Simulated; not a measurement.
CdGaO$_{3}$:
```
CdGaO3
1.0
    3.39637     0.00000     0.00000
    0.00000     3.39637     0.00000
    0.00000     0.00000     5.05505
Ga Cd O
1 1 3
Direct
  0.50000   0.50000   0.62844
  0.00000   0.00000   0.14431
  0.00000   0.50000   0.46585
  0.50000   0.00000   0.46585
  0.50000   0.50000   0.98576
```

Relaxed with LDA. Special points in fractions of this cell's reciprocal vectors: Γ (0.000, 0.000, 0.000); X (0.000, 0.500, 0.000); M (0.500, 0.500, 0.000); Z (0.000, 0.000, 0.500); R (0.000, 0.500, 0.500); A (0.500, 0.500, 0.500).

**Question.** List the band energies nearest the Fermi level at these points for LDA in a plane-wave PAW code.

**Answer.** In eV from the Fermi level; about four levels below and three above (degenerate sets whole), none deeper than 8.9 eV; points with the same levels are listed once.

```
k                          below           above
-  -----------------------------  --------------
Γ  -0.71 -0.71 -0.69 -0.13 -0.13  0.86 6.04 9.59
X        -1.69 -1.47 -0.66 -0.28  5.55 5.77 8.33
M  -2.74 -2.74 -2.24 -1.64 -1.64  0.28 0.82 4.00
Z  -1.12 -1.12 -0.64 -0.03 -0.03  2.74 5.88 7.48
R        -1.97 -1.44 -1.42 -0.31  5.75 7.02 7.41
A  -3.80 -3.80 -1.76 -0.53 -0.53  0.28 0.82 3.15
```

Space group P4mm. The start of the workflow was typed in or built on a structure type; neither database checked (COD, Materials Project) lists it. Whether it is the stable phase at ambient conditions was not checked. The cell was relaxed with LDA under the symmetry of its start; whether a distortion lowers the energy is not shown. With an odd number of electrons in the cell and no spin polarisation, the count alone makes it a metal. Spin–orbit coupling is left out wherever it is not named.

Potentials: the later of the program's two PAW sets.
